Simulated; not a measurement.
ZrMo:
```yaml
crystal:
  lattice:
    - [1.59090, -5.94470, 0.00000]
    - [1.59090, 5.94470, 0.00000]
    - [0.00000, 0.00000, 4.02393]
  atoms:
    - { symbol: Zr, position: [0.66947, 0.33053, 0.25000] }
    - { symbol: Mo, position: [0.94055, 0.05945, 0.25000] }
    - { symbol: Zr, position: [0.33053, 0.66947, 0.75000] }
    - { symbol: Mo, position: [0.05945, 0.94055, 0.75000] }
```

Relaxed with PBEsol. Special points in fractions of this cell's reciprocal vectors: Γ (0.000, 0.000, 0.000); Y (-0.500, 0.500, 0.000); C0 (-0.268, 0.732, 0.000); Σ0 (0.268, 0.268, 0.000); Z (0.000, 0.000, 0.500); A0 (0.268, 0.268, 0.500); E0 (-0.268, 0.732, 0.500); T (-0.500, 0.500, 0.500); S (0.000, 0.500, 0.000); R (0.000, 0.500, 0.500).

List the band energies nearest the Fermi level at these points for the unnamed program at the PBEsol level (PAW).

In eV from the Fermi level; about four levels below and three above (degenerate sets whole), none deeper than 8.9 eV; points with the same levels are listed once.

```
k                     below                above
--  -----------------------  -------------------
Γ   -2.03 -2.02 -1.54 -1.21       0.16 0.21 0.22
Y   -1.99 -1.42 -1.34 -0.04       0.12 0.19 0.44
C0   -2.60 -2.12 -1.75 0.00       0.26 0.61 0.86
Z   -1.13 -1.13 -0.48 -0.48  0.59 0.59 1.30 1.30
A0  -0.87 -0.87 -0.48 -0.48  1.04 1.04 1.55 1.55
T   -1.44 -1.44 -1.28 -1.28  0.19 0.19 1.13 1.13
S   -2.67 -1.84 -1.56 -0.34       0.12 0.74 1.01
R   -0.73 -0.73 -0.50 -0.50  1.00 1.00 1.72 1.72
```

Space group Cmcm. The start of the workflow was typed in or built on a structure type; neither database checked (COD, Materials Project) lists it. Whether it is the stable phase at ambient conditions was not checked. Symmetry was held in the PBEsol relaxation; its stability against distortions is not shown here. No spin polarisation was allowed. Its formation energy is positive at this level, so the cell may be metastable or incomplete. Spin–orbit coupling is left out wherever it is not named.

Potentials: the earlier of the program's two PAW sets. The files were generated under PBE; for other functionals the program regenerates the frozen cores, and for LDA and PBEsol the local potential too.
